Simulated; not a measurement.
LiNbO$_{3}$:
```yaml
crystal:
  lattice:
    - [2.59218, 1.49660, 4.56316]
    - [-2.59218, 1.49660, 4.56316]
    - [0.00000, -2.99319, 4.56316]
  atoms:
    - { symbol: Li, position: [0.75000, 0.75000, 0.75000] }
    - { symbol: Li, position: [0.25000, 0.25000, 0.25000] }
    - { symbol: Nb, position: [0.00000, 0.00000, 0.00000] }
    - { symbol: Nb, position: [0.50000, 0.50000, 0.50000] }
    - { symbol: O, position: [0.62840, 0.87160, 0.25000] }
    - { symbol: O, position: [0.37160, 0.12840, 0.75000] }
    - { symbol: O, position: [0.25000, 0.62840, 0.87160] }
    - { symbol: O, position: [0.75000, 0.37160, 0.12840] }
    - { symbol: O, position: [0.87160, 0.25000, 0.62840] }
    - { symbol: O, position: [0.12840, 0.75000, 0.37160] }
```

Relaxed with r²SCAN. Special points in fractions of this cell's reciprocal vectors: Γ (0.000, 0.000, 0.000); T (0.500, 0.500, 0.500); H2 (0.762, 0.238, 0.500); H0 (0.500, -0.238, 0.238); L (0.500, 0.000, 0.000); S0 (0.369, -0.369, 0.000); S2 (0.631, 0.000, 0.369); F (0.500, 0.000, 0.500).

Question: List the band energies nearest the valence-band maximum at these points for the unnamed program at the r²SCAN with spin–orbit coupling level (PAW).

Answer: In eV from the valence-band maximum; about four levels below and three above (degenerate sets whole), none deeper than 8.9 eV; points with the same levels are listed once.

```json
[
 {"k": "Γ", "below": "-0.21 -0.21 -0.06 -0.06", "above": "3.00 3.00 3.04 3.04"},
 {"k": "T", "below": "-0.30 -0.30 -0.30 -0.30", "above": "4.64 4.64 4.64 4.64"},
 {"k": "H2", "below": "-0.36 -0.36 -0.36 -0.36", "above": "3.90 3.90 3.94 3.94"},
 {"k": "L", "below": "-0.23 -0.23 -0.23 -0.23", "above": "4.58 4.58 4.58 4.58"},
 {"k": "S0", "below": "-0.42 -0.42 -0.19 -0.19", "above": "3.54 3.54 4.15 4.15"},
 {"k": "F", "below": "-0.31 -0.31 -0.28 -0.28", "above": "2.98 2.98 4.04 4.04"}
]
```

Space group R-3c. The workflow started from a Materials Project entry (that database holds measured and hypothetical structures alike); the Crystallography Open Database files this formula in space group No. 167, but the cells were not matched. It is not the phase usual at ambient conditions (space group No. 161). The cell was relaxed with r²SCAN under the symmetry of its start. At this level the phase is dynamically unstable (imaginary phonons). The run is not spin-polarised.

Potentials: the earlier of the program's two PAW sets. The files were generated under PBE; for other functionals the program regenerates the frozen cores, and for LDA and PBEsol the local potential too.
